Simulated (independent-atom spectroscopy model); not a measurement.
VPt₈: electron backscattering and penetration

Material: VPt₈, density 19.816 g/cm³ (from a DFT-relaxed cell). Monte Carlo simulation with 6000 electron tracks, free-atom Dirac elastic cross sections and the Joy-Luo stopping power; no straggling, secondaries or channelling.

Beam tilt 0° from the normal.

| beam (keV) | backscatter coefficient | mean exit energy / beam energy | depth holding 99 % of tracks (nm) | median deposition depth (nm) | radius holding 90 % of exits (nm) |
| --- | --- | --- | --- | --- | --- |
| 2 | 0.43 | 0.72 | 22 | 5.8 | 8.9 |
| 5 | 0.45 | 0.76 | 68 | 19 | 31 |
| 25 | 0.47 | 0.77 | 720 | 210 | 360 |

Run: 0.90 s of CPU time on 1 thread of Intel(R) Xeon(R) Processor @ 2.60GHz (shared host), peak memory 0.87 GiB.
